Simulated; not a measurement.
**Zone-centre modes in K2SrCl4**

Level of theory: DFT PBE, scalar-relativistic, plane waves, PAW. The runs took a 420 eV cutoff, a Γ-centred 6×6×6 mesh and Gaussian smearing (0.05 eV). No spin polarisation.

The undisturbed cell (relaxed at this level; it needn't be the usual structure):

```xyz
7
Lattice="2.6532 1.5318 8.9391 -2.6532 1.5318 8.9391 0.0000 -3.0637 8.9391" Properties=species:S:1:pos:R:3 pbc="T T T"
K     0.0000    0.0000   20.6716
K     0.0000    0.0000    6.1458
Sr    0.0000    0.0000    0.0000
Cl    0.0000    0.0000   23.8649
Cl    0.0000    0.0000    2.9525
Cl    0.0000    0.0000   17.1419
Cl    0.0000    0.0000    9.6755
```

Harmonic modes by finite displacements of 0.02 Å, without the LO–TO term.

(1) At this geometry, is the structure stable against these modes?

(2) List the wavenumbers in cm⁻¹.

Results:

(1) Yes: no mode is imaginary beyond 10 cm⁻¹, and only the three translations lie near zero.

(2) 0, 0, 0, 62, 62, 69, 69, 75, 80, 80, 95, 110, 141, 151, 151, 152, 158, 158, 166, 168, 168.

Cost: 1 run of about 2 core-minutes, on Intel Xeon 6975P-C (Granite Rapids) (shared hosts).